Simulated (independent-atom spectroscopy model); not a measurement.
# CeSi₄Ni₉: X-ray fluorescence

Material: CeSi₄Ni₉, density 7.405 g/cm³ (from a DFT-relaxed cell). Calculated with the Sherman equation for a thick sample under monochromatic light: primary fluorescence only, ideal detector. Only a fixed set of main lines is modelled (Kα, Kβ; from Sc Lℓ, Lη, Lα, Lβ1-4,6,15, Lγ1-3; from Gd Mα and Mβ, which are rough), and Siegbahn partners within 80 eV are merged at their weighted mean. Lines under 1 keV or 0.3 % are left out.

Input settings:

```yaml
task: "xrf"
elements: ["Ce", "Si", "Ni"]
counts: [1, 4, 9]
density: 7.405   # g/cm^3
photon_energy: 17.479   # keV
incidence_angle: 30   # deg
take_off_angle: 60   # deg
```

Conditions: 17.479 keV photons, incidence 30°, take-off 60° from the surface.

```
energy (keV)  assignment  relative intensity  depth (μm)
       4.838    Ce Lα1,2                 2.2         4.0
       5.263      Ce Lβ1                 1.5         4.7
       5.276      Ce Lβ4                0.32         4.7
       5.363      Ce Lβ3                0.50         4.8
       5.613   Ce Lβ2,15                0.47         5.3
       7.472    Ni Kα1,2               100.0         5.8
       8.265    Ni Kβ1,3                16.0         6.8
```

The depth is the 1/e sampling depth of each line in this geometry.

No peak is listed for Si: its lines are not excited, lie outside the range or fall under the cut.
